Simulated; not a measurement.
How far is this La2TiF from the hull?

The calculation used an electronic-structure code, DFT PBE, scalar-relativistic, plane waves, PAW. All cells share a 420 eV cutoff and Γ-centred k meshes spaced at most about 0.3 Å⁻¹ (about 0.25 or finer for metals, 2π included). Cells run with spin keep no moment; the others have no spin polarisation.

The zero of energy is the elements' standard structures at the same level (F₂ as a molecule); no fitted shifts are applied.

These are static total energies at zero pressure.


The candidate was reached from: random cell.

```xyz
4
Lattice="5.3337 0.0000 0.0000 0.0000 5.3337 0.0000 0.0000 0.0000 3.9661" Properties=species:S:1:pos:R:3 pbc="T T T"
La    2.6669    0.0000    0.0000
La    0.0000    2.6669    0.0000
Ti    0.0000    0.0000    1.9830
F     0.0000    0.0000    0.0000
```

The lowest competing mixture at this composition:

```tsv
phase	space group	source	share of atoms	ΔE_f (eV/atom)
La	-	element	0.4167	0.000
Ti	-	element	0.2500	-0.0055
LaF3	P-3c1 (No. 165)	Materials Project	0.3333	-4.139
```

The lowest database cell of Ti (-0.0055) lies slightly below the reference, hence the non-zero entry.

Q: What are the hull's energy here, the candidate's formation energy and its margin?

A: The hull lies at -1.381 eV/atom, the weighted sum of the last column. The candidate has -0.614 eV/atom, which is at least 0.77 eV/atom above it. The candidate matches no cell in the subsets of the Crystallography Open Database and the Materials Project at hand. A phase this far over the hull is unlikely to be made.
